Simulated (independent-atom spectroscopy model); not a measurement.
## X-ray reflectivity of WSe₂ / Ir / SiO₂

Model calculation of the specular X-ray reflectivity by Parratt recursion with Névot-Croce roughness and Henke factors; no beam divergence or background; θ is the grazing angle of incidence, not 2θ. Photon energy 8047.8 eV; layers from the top.

| layer | density (g/cm³) | thickness (nm) | roughness of its top (nm) |
| --- | --- | --- | --- |
| WSe₂ | 8.96 | 35.3 | 0.26 |
| Ir | 21.4 | 5.69 | 0.9 |
| SiO₂ | 2.2 | substrate | 0.44 |

(θ (°), log₁₀ R): (0.070, -0.01), (0.090, -0.01), (0.110, -0.02), (0.130, -0.02), (0.150, -0.02), (0.170, -0.03), (0.190, -0.03), (0.210, -0.03), (0.230, -0.04), (0.250, -0.04), (0.270, -0.05), (0.290, -0.06), (0.310, -0.07), (0.330, -0.09), (0.350, -0.11), (0.370, -0.16), (0.390, -0.35), (0.410, -0.56), (0.430, -0.58), (0.450, -2.40), (0.470, -0.58), (0.490, -0.61), (0.510, -1.32), (0.530, -0.94), (0.550, -0.62), (0.570, -0.74), (0.590, -1.24), (0.610, -1.12), (0.630, -0.82), (0.650, -0.87), (0.670, -1.24), (0.690, -1.60), (0.710, -1.25), (0.730, -1.13), (0.750, -1.34), (0.770, -1.94), (0.790, -2.11), (0.810, -1.67), (0.830, -1.64), (0.850, -2.00), (0.870, -3.30), (0.890, -2.62), (0.910, -2.18), (0.930, -2.29), (0.950, -2.98), (0.970, -3.15), (0.990, -2.46), (1.010, -2.37), (1.030, -2.76), (1.050, -5.47)

The reflectivity stays below one half from 0.39° on. Away from its ends the grid shows 7 minima deeper than 0.02 in log₁₀ R, and log₁₀ R is -5.5 at 1.05°.
